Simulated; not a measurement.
With the unnamed program at the PBE level (PAW), Li3In2 in the trigonal phase (R-3m; Li on 6c, Li on 3a, In on 6c) relaxes to a = 4.771 Å, c = 14.660 Å. Its formation energy from the elements is -0.31 eV/atom, with no fitted shifts.

Electronic character: metallic (no gap). Gap from PBE with spin–orbit coupling: none (metallic).

An equation-of-state fit gives a bulk modulus of 31.0 GPa. The relaxed-ion elastic constants in GPa are C11 = 75.3, C12 = 14.8, C13 = 5.0, C14 = -14.5, C33 = 77.4, C44 = 19.8. The elastic constants imply a Debye temperature near 280 K. The highest mode at Γ lies at 345 cm⁻¹. Bader charges are Li +0.82 to +0.84, In -1.24 e.

The first step of the workflow began from a Materials Project structure, measured or hypothetical; the Crystallography Open Database files this formula in space group No. 166, but the cells were not matched. Whether it is the stable phase at ambient conditions was not checked. Symmetry was held in the PBE relaxation; of distortions, only those at the zone centre were tested. As this level gives no gap, shear constants depend on the k-mesh and smearing (Fermi–Dirac, 0.1 eV here). As this level gives no gap, phonon frequencies hold no LO–TO term and depend on the k-mesh and smearing (Fermi–Dirac, 0.1 eV here). Axis ratios of metals converge slowly with the k-mesh, so a and c are less sure than the volume. The references are the lowest solids computed at this level, not always the standard phases. Scalar-relativistic: spin–orbit coupling is off unless named, which matters more the heavier the elements.

Potentials: the later of the program's two PAW sets.
